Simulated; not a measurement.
LaCl$_{3}$:
Space group P6₃/m (No. 176); a = 7.315 Å, b = 7.315 Å, c = 4.278 Å, α = 90.00°, β = 90.00°, γ = 120.00°

| atom | site | symmetry | x | y | z |
|---|---|---|---|---|---|
| La | 2c | -6.. | 0.3333 | 0.6667 | 0.2500 |
| Cl | 6h | m.. | 0.3853 | 0.2998 | 0.2500 |

Relaxed with the unnamed program at the LDA level (PAW). Indices refer to the conventional cell of P6_3/m, a = b = 7.315 Å, c = 4.278 Å, α = β = 90.00°, γ = 120.00°.

Task: Simulate the powder diffraction pattern (Cu Kα, λ = 1.54184 Å; lines above 1 %) up to 2θ = 90°.

Result: Simulated powder pattern, Cu Kα, λ = 1.54184 Å (kinematic, ideal powder, no thermal factors, no anomalous dispersion; the 30 strongest lines at most, above 1 %, up to 2θ = 90°):

```
2θ (°)  d (Å)  I/Imax (%)                    hkl
------  -----  ----------  ---------------------
13.98   6.335         100             (1 0 -1 0)
24.33   3.658          39             (1 1 -2 0)
25.12   3.545          66             (1 0 -1 1)
28.17   3.168          19             (2 0 -2 0)
32.20   2.780          27             (1 1 -2 1)
35.25   2.546          97             (2 0 -2 1)
37.56   2.394          17  (2 1 -3 0)+(1 2 -3 0)
42.25   2.139          21                 (0002)
42.82   2.112          35             (3 0 -3 0)
43.30   2.089          73  (2 1 -3 1)+(1 2 -3 1)
44.71   2.027          10             (1 0 -1 2)
49.35   1.847          13             (1 1 -2 2)
49.86   1.829         8.7             (2 2 -4 0)
51.55   1.773         6.8             (2 0 -2 2)
52.05   1.757         7.8  (3 1 -4 0)+(1 3 -4 0)
56.63   1.625          13  (1 3 -4 1)+(3 1 -4 1)
57.80   1.595         8.9  (2 1 -3 2)+(1 2 -3 2)
58.25   1.584         4.8             (4 0 -4 0)
61.73   1.503          22             (3 0 -3 2)
67.37   1.390         7.1             (2 2 -4 2)
67.79   1.382          12  (4 1 -5 0)+(1 4 -5 0)
68.14   1.376          28  (2 3 -5 1)+(3 2 -5 1)
69.19   1.358         6.6  (3 1 -4 2)+(1 3 -4 2)
72.72   1.300          11             (2 0 -2 3)
77.98   1.225          13  (2 1 -3 3)+(1 2 -3 3)
78.77   1.215         7.6             (5 0 -5 1)
79.77   1.202         5.1  (2 3 -5 2)+(3 2 -5 2)
83.21   1.161          14  (4 1 -5 2)+(1 4 -5 2)
83.93   1.153         8.1  (4 2 -6 1)+(2 4 -6 1)
89.03   1.100          11  (5 1 -6 1)+(1 5 -6 1)
```

The workflow started from a Materials Project entry (that database holds measured and hypothetical structures alike); the Crystallography Open Database copy checked does not list it. Its standing as an ambient phase is unchecked. Symmetry was held in the LDA relaxation; its stability against distortions is not shown here. Scalar-relativistic: spin–orbit coupling is off unless named, which matters more the heavier the elements.

Potentials: the later of the program's two PAW sets.
